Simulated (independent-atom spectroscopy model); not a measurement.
Calculated thin-foil intensities (RBEB ionisation, xraylib yields and rates) for an ideal detector. Only a fixed set of main lines is modelled (Kα, Kβ; from Sc Lℓ, Lη, Lα, Lβ1-4,6,15, Lγ1-3; from Gd Mα and Mβ, which are rough), and Siegbahn partners within 80 eV are merged at their weighted mean. Lines under 0.5 % are left out. Conditions: 60 keV beam, spectrum up to 40 keV.

Problem. Every element of the compound shows at least one peak. Which elements are present, and in what ratio?

```csv
energy (keV),relative intensity
1.120,4.2
1.155,1.6
1.282,90.9
1.317,38.4
1.348,100.0
1.384,5.3
1.388,35.4
5.943,2.9
6.716,68.2
6.790,0.76
7.471,5.5
7.526,29.4
7.635,0.68
7.653,7.6
7.910,11.6
8.757,5.2
9.072,3.2
10.532,51.4
11.724,7.5
```

In this model the signal per atom, relative to the largest, is 0.909 for the peak at 1.282, 1.00 for the peak at 1.348.

Solution. HoAs. Assignments: 1.120 As Lℓ, 1.155 As Lη, 1.282 As Lα1,2, 1.317 As Lβ1, 1.348 Ho Mα1,2, 1.384 As Lβ3,4, 1.388 Ho Mβ, 5.943 Ho Lℓ, 6.716 Ho Lα1,2, 6.790 Ho Lη, 7.471 Ho Lβ4, 7.526 Ho Lβ1, 7.635 Ho Lβ6, 7.653 Ho Lβ3, 7.910 Ho Lβ2,15, 8.757 Ho Lγ1, 9.072 Ho Lγ2,3, 10.532 As Kα1,2, 11.724 As Kβ1,3. Intensity over signal per atom gives As 90.9/0.909 ≈ 100, Ho 100.0/1.00 ≈ 100, in the ratio 1 : 1.
